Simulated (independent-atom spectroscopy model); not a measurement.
**CmSi₂: calculated X-ray and electron spectroscopy data**

Density 9.346 g/cm³ (from a cell in the Crystallography Open Database); formula mass 303 g/mol; mass fractions Cm 81.5 %, Si 18.5 %.

**Electron mean free paths.** Computed with TPP-2M (inelastic) and free-atom Dirac partial waves (elastic, transport); the effective attenuation length for overlayers is L = λ(1 − 0.738 ω) with albedo ω = λ/(λ + λ_tr). The TPP-2M gap parameter is set to 0, which shortens the paths if the solid is an insulator. Both formulas are extrapolated above 2 keV.

TPP-2M valence count per formula unit: 18; free-electron plasmon energy 21.5 eV.

```
energy (eV)  inelastic λ (nm)  elastic (nm)  transport (nm)  albedo  attenuation length (nm)
        200             0.619         0.405            1.22   0.337                    0.465
        300             0.773         0.470            1.90   0.289                    0.608
        495              1.06         0.566            2.86   0.271                    0.851
        689              1.34         0.661            3.70   0.265                     1.08
        700              1.35         0.666            3.75   0.265                     1.09
       1400              2.26         0.978            7.13   0.241                     1.86
       2000              2.99          1.20            10.5   0.222                     2.50
      10000              11.2          3.27            84.0   0.117                     10.2
```

**X-ray fluorescence.** Calculated with the Sherman equation for a thick sample under monochromatic light: primary fluorescence only, ideal detector. Only a fixed set of main lines is modelled (Kα, Kβ; from Sc Lℓ, Lη, Lα, Lβ1-4,6,15, Lγ1-3; from Gd Mα and Mβ, which are rough), and Siegbahn partners within 80 eV are merged at their weighted mean. Lines under 1 keV or 0.3 % are left out.

Conditions: 17.479 keV photons, incidence 90°, take-off 30° from the surface.

```tsv
energy (keV)	assignment	relative intensity	depth (μm)
1.740	Si Kα1,2	1.3	0.21
3.538	Cm Mα1,2	100.0	0.83
3.740	Cm Mβ	78.8	0.94
```

The depth is the 1/e sampling depth of each line in this geometry.

**Electron-excited X-ray lines.** Simulated for a thin foil from relativistic binary-encounter-Bethe cross sections with tabulated yields, Coster-Kronig feeding and branching; no absorption or detector response. Only a fixed set of main lines is modelled (Kα, Kβ; from Sc Lℓ, Lη, Lα, Lβ1-4,6,15, Lγ1-3; from Gd Mα and Mβ, which are rough), and Siegbahn partners within 80 eV are merged at their weighted mean. Lines under 0.5 % are left out.

Conditions: 200 keV beam, spectrum up to 40 keV.

| energy (keV) | assignment | relative intensity |
| --- | --- | --- |
| 1.740 | Si Kα1,2 | 83.8 |
| 1.836 | Si Kβ1,3 | 2.3 |
| 3.538 | Cm Mα1,2 | 100.0 |
| 3.740 | Cm Mβ | 59.7 |
| 12.633 | Cm Lℓ | 2.7 |
| 14.746 | Cm Lα2 | 4.1 |
| 14.961 | Cm Lα1 | 36.0 |
| 17.286 | Cm Lβ6 | 0.68 |
| 18.103 | Cm Lβ2,15 | 8.6 |
| 18.589 | Cm Lβ4 | 1.7 |
| 19.427 | Cm Lβ1 | 10.2 |
| 19.688 | Cm Lβ3 | 1.3 |
| 22.735 | Cm Lγ1 | 2.4 |
